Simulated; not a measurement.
In DFT-r²SCAN with PAW potentials, WN in the hexagonal phase (P-6m2; W on 1a, N on 1f) relaxes to a = 2.850 Å, c = 2.894 Å. W has 6 nearest neighbours from 2.19 Å (trigonal prismatic); N has 6 nearest neighbours from 2.19 Å (trigonal prismatic). Its formation energy from the elements is -0.15 eV/atom, with no fitted shifts.

Electronic character: metallic (no gap).

An equation-of-state fit gives a bulk modulus of 399 GPa. The relaxed-ion elastic constants in GPa are C11 = 682, C12 = 201, C13 = 282, C33 = 721, C44 = 124. The elastic constants imply a Debye temperature near 509 K.

A made-up cell: these elements were put on the sites of a structure type; the Crystallography Open Database files this formula in space group No. 187, but the cells were not matched. Its standing as an ambient phase is unchecked. Symmetry was held in the r²SCAN relaxation; its stability against distortions is not shown here. No spin polarisation was allowed. With an odd number of electrons in the cell and no spin polarisation, the count alone makes it a metal. As this level gives no gap, shear constants depend on the k-mesh and smearing (Fermi–Dirac, 0.1 eV here). On the denser mesh and wider smearing of the elastic run this cell carries a stress of 0.3 GPa. The references are the lowest solids computed at this level, not always the standard phases (solids in place of the gases). Scalar-relativistic: spin–orbit coupling is off unless named, which matters more the heavier the elements.

Potentials: the later of the program's two PAW sets.
